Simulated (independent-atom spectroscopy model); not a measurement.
Simulated ion backscattering from a thin film (Rutherford cross sections with L'Ecuyer screening, mean atomic weights, no energy loss or resonances); ideal resolution, and atoms about as light as the ion give no peak. Conditions: 2 MeV ⁴He ions, scattering angle 160°.

Q: Every element of the compound shows at least one peak. Which elements are present, and in what ratio?

```csv
energy (keV),relative intensity
742,5.9
1514,23.3
1675,100.0
```

In this model the signal per atom, relative to the largest, is 0.0396 for the peak at 742, 0.467 for the peak at 1514, 1.00 for the peak at 1675.

A: Sr₂FeO₃. Assignments: 742 O, 1514 Fe, 1675 Sr. Intensity over signal per atom gives O 5.9/0.0396 ≈ 150, Fe 23.3/0.467 ≈ 50, Sr 100.0/1.00 ≈ 100, in the ratio 3 : 1 : 2.
